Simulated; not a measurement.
MgS:
Space group Fm-3m (No. 225); a = 5.230 Å, b = 5.230 Å, c = 5.230 Å, α = 90.00°, β = 90.00°, γ = 90.00°

```json
[
 {"atom": "Mg", "site": "4b", "symmetry": "m-3m", "x": "0.5000", "y": "0.5000", "z": "0.5000"},
 {"atom": "S", "site": "4a", "symmetry": "m-3m", "x": "0.0000", "y": "0.0000", "z": "0.0000"}
]
```
(The calculation used a cell of 2 atoms; values per cell refer to that cell.)

Relaxed with PBE.

Task: Decompose the optical modes at the zone centre into irreducible representations, and say which are infrared and Raman allowed.

Result: Point group m-3m: Γ_opt = T1u. Infrared: T1u. Raman: none.

Task: Assign frequencies (DFPT, plane-wave PAW PBE; without the LO–TO term).

Result: T1u 224 cm⁻¹.

The cell was relaxed with PBE under the symmetry of its start; phonons on a q-mesh show no instability. The volume moved by -28 % from the start of the relaxation.

Potentials: the later of the program's two PAW sets.
